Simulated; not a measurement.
Simulated powder pattern, Mo Kα, λ = 0.71073 Å (kinematic, ideal powder, no thermal factors, no anomalous dispersion; the 30 strongest lines at most, above 1 %, up to 2θ = 45°):

```json
[
 {"2θ (°)": "7.11", "d (Å)": "5.729", "I/Imax (%)": "4.8"},
 {"2θ (°)": "10.04", "d (Å)": "4.060", "I/Imax (%)": "4.9"},
 {"2θ (°)": "12.32", "d (Å)": "3.312", "I/Imax (%)": "100"},
 {"2θ (°)": "14.22", "d (Å)": "2.871", "I/Imax (%)": "3.0"},
 {"2θ (°)": "14.25", "d (Å)": "2.864", "I/Imax (%)": "1.5"},
 {"2θ (°)": "15.92", "d (Å)": "2.566", "I/Imax (%)": "3.5"},
 {"2θ (°)": "17.47", "d (Å)": "2.340", "I/Imax (%)": "2.6"},
 {"2θ (°)": "20.17", "d (Å)": "2.030", "I/Imax (%)": "26"},
 {"2θ (°)": "20.19", "d (Å)": "2.028", "I/Imax (%)": "52"},
 {"2θ (°)": "21.41", "d (Å)": "1.913", "I/Imax (%)": "1.4"},
 {"2θ (°)": "22.58", "d (Å)": "1.816", "I/Imax (%)": "1.3"},
 {"2θ (°)": "23.70", "d (Å)": "1.731", "I/Imax (%)": "35"},
 {"2θ (°)": "23.74", "d (Å)": "1.728", "I/Imax (%)": "17"},
 {"2θ (°)": "24.78", "d (Å)": "1.656", "I/Imax (%)": "1.3"},
 {"2θ (°)": "26.80", "d (Å)": "1.533", "I/Imax (%)": "1.5"},
 {"2θ (°)": "28.67", "d (Å)": "1.435", "I/Imax (%)": "9.3"},
 {"2θ (°)": "28.73", "d (Å)": "1.432", "I/Imax (%)": "4.6"},
 {"2θ (°)": "31.31", "d (Å)": "1.317", "I/Imax (%)": "7.4"},
 {"2θ (°)": "31.34", "d (Å)": "1.316", "I/Imax (%)": "15"},
 {"2θ (°)": "35.32", "d (Å)": "1.172", "I/Imax (%)": "19"},
 {"2θ (°)": "35.36", "d (Å)": "1.170", "I/Imax (%)": "9.3"},
 {"2θ (°)": "37.53", "d (Å)": "1.105", "I/Imax (%)": "7.9"},
 {"2θ (°)": "37.55", "d (Å)": "1.104", "I/Imax (%)": "4.0"},
 {"2θ (°)": "37.60", "d (Å)": "1.103", "I/Imax (%)": "3.9"},
 {"2θ (°)": "40.99", "d (Å)": "1.015", "I/Imax (%)": "2.7"},
 {"2θ (°)": "41.04", "d (Å)": "1.014", "I/Imax (%)": "5.4"},
 {"2θ (°)": "42.96", "d (Å)": "0.970", "I/Imax (%)": "4.8"},
 {"2θ (°)": "42.99", "d (Å)": "0.970", "I/Imax (%)": "4.8"},
 {"2θ (°)": "43.03", "d (Å)": "0.969", "I/Imax (%)": "4.8"}
]
```

The pattern belongs to a structure relaxed with plane-wave PAW PBE.

Question: Pick the material that matches.
A) AlGaAs2, P-4m2 (Ga on 1a, As on 2g, Al on 1c)
B) AsSi31, I-43m (Pearson symbol cI64)
C) Al2Pt, fluorite or antifluorite type
D) AlAs, P-6m2 (Al on 1a, As on 1f)

Answer: A, AlGaAs2, P-4m2 (Ga on 1a, As on 2g, Al on 1c)

Question: Give the lattice parameters.

Answer: a = 4.060 Å, c = 5.729 Å.

The start of the workflow was typed in or built on a structure type; neither database checked (COD, Materials Project) lists it. Its standing as an ambient phase is unchecked. The PBE relaxation kept the symmetry of its start; its stability against distortions is not shown here.

Potentials: the later of the program's two PAW sets.
